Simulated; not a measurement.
Zr2F2N:
```xyz
5
Lattice="3.2815 0.0000 0.0000 -1.6407 2.8418 0.0000 0.0000 0.0000 36.0000" Properties=species:S:1:pos:R:3 pbc="T T F"
F      0.0000     1.8945    15.5305
Zr     1.6407     0.9473    16.8417
N      0.0000     0.0000    18.0000
Zr     0.0000     1.8945    19.1583
F      1.6407     0.9473    20.4695
```
The layer is periodic in x and y and isolated along z.

In-plane strain on the r²SCAN+D4-relaxed layer, atoms relaxed; plane-wave PAW r²SCAN+D4. Strained cells keep their symmetry and size, so buckling under compression is not allowed; words on stability below refer to the unstrained layer.

| strain x / y (%) | ΔE (meV/atom) | tension xx (N/m) | tension yy (N/m) | thickness (Å) | work function (eV) |
|---|---|---|---|---|---|
| -4 / -4 | 29.1 | -6.93 | -6.93 | 5.21 | 3.65 |
| -2 / -2 | 8.2 | -2.65 | -2.65 | 5.08 | 3.47 |
| -1 / 0 | (withheld) | (withheld) | (withheld) | (withheld) | (withheld) |
| 0 / 0 | 0.0 | 0.01 | 0.01 | 4.94 | 3.41 |
| 1 / 0 | 0.9 | 1.47 | 0.66 | 4.91 | 3.40 |
| 2 / 2 | (withheld) | (withheld) | (withheld) | (withheld) | (withheld) |
| 4 / 4 | 39.2 | 7.90 | 7.90 | 4.77 | 3.40 |

Fill in the missing entries.


- 2 / 2, ΔE (meV/atom): 10.0
- 2 / 2, tension xx (N/m): 4.18
- 2 / 2, tension yy (N/m): 4.18
- 2 / 2, thickness (Å): 4.85
- 2 / 2, work function (eV): 3.40
- -1 / 0, ΔE (meV/atom): 0.8
- -1 / 0, tension xx (N/m): -1.40
- -1 / 0, tension yy (N/m): -0.72
- -1 / 0, thickness (Å): 4.96
- -1 / 0, work function (eV): 3.41

Space group P-3m1 (M2XT2 MXene (fcc sites)-type). The layer was typed in or built on a layer type; whether it exists free-standing was not checked. The cell was relaxed with r²SCAN+D4 under the symmetry of its start; its stability against distortions is not shown here. The workflow began spin-polarised and lost its moments.

Potentials: the later of the program's two PAW sets.
